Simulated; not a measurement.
RbGdSe2 with scf.initial_density.chi_scale, scf.occupations.width, basis.ecutwfc changed

Computed with a plane-wave PAW code (scalar-relativistic, PAW set soft_2): r2SCAN, collinear spin, 500 eV cutoff, k-mesh 9×9×9. These are the settings of the reference run.

Cell:

```
CELL_PARAMETERS angstrom
2.13498 1.23263 7.94870
-2.13498 1.23263 7.94870
0.00000 -2.46526 7.94870
ATOMIC_POSITIONS crystal
Rb 0.50000 0.50000 0.50000
Gd 0.00000 0.00000 0.00000
Se 0.26752 0.26752 0.26752
Se 0.73248 0.73248 0.73248
```

The reference run of this cell is solved again as a single point with these keys changed:

| key | reference run | changed run |
| --- | --- | --- |
| scf.initial_density.chi_scale | not typed | 0.0 |
| scf.occupations.width | 0.02 | 0.1 |
| basis.ecutwfc | 500 | 450 eV |

Task: How far do the results move?

Result: 

```
                                    quantity  reference run  changed run
energy, changed less reference (meV an atom)              0          1.1
                              pressure (GPa)            0.0          0.0
                        largest force (eV/Å)           0.00         0.00
                        gap on the mesh (eV)           2.08         2.08
                     moment of the cell (μB)           7.00         7.00
```

The energy moves by 1.1 meV an atom (0.00 eV for the cell). It took 20 iterations.

Caveats: the reference run: Gd without a U keeps its half-filled shell, but its 4f levels lie too near the Fermi level; the reference run: open f or d shells may hold a state above the lowest; a single point, atoms not relaxed again; semilocal functionals make gaps too small and can close them; the changed cutoff lies under the advised one, so the shift is an error of the basis.

Of two timed runs behind this (inputs of 4 atoms), the shorter took 18 s of wall time and the longer 67 s, on 8 threads of Intel Xeon Platinum 8488C (Sapphire Rapids). For example: r2SCAN cell relaxation, 67 s. Launch command: `dft run input.yaml --threads 8 --pin off --max-ram 14336MiB --backend cpu --events-out ev --progress --plain --runs-dir out`. The hosts were shared, and the program was a development build.
